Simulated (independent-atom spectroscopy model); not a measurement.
Simulated: angle-resolved photoelectron peak ratio of a uniform film on a substrate, with effective attenuation lengths from TPP-2M inelastic mean free paths (nominal band gaps) corrected for elastic scattering by the single-scattering albedo, Dirac-Hartree-Slater cross sections, magic-angle geometry in the dipole approximation. Angles are from the surface normal. Film AlAs (3.63 g/cm³) on Si (2.33 g/cm³), photon energy 1486.7 eV, peaks As 3p3/2 (film) and Si 2s (substrate).

Attenuation lengths: 2.59 nm for the film peak in the film, 2.58 nm for the substrate peak in the film and 2.75 nm in the substrate.

Problem. The model is R = R∞·[1 − exp(−d/(L_f cos θ))]/exp(−d/(L_s cos θ)), with L_f and L_s the lengths of the film and substrate peaks in the film, and R∞ = 1.137 the ratio of the two bulk signals. How thick is the film?

| emission angle (°) | film/substrate ratio |
| --- | --- |
| 0 | 3.10 |
| 10 | 3.19 |
| 20 | 3.48 |
| 30 | 4.06 |
| 40 | 5.20 |
| 45 | 6.18 |
| 50 | 7.68 |
| 55 | 10.2 |

Solution. d = 3.4 nm. At normal emission 1 − exp(−d/L_f) = 0.730 and exp(−d/L_s) = 0.268, which gives R ≈ 3.10.
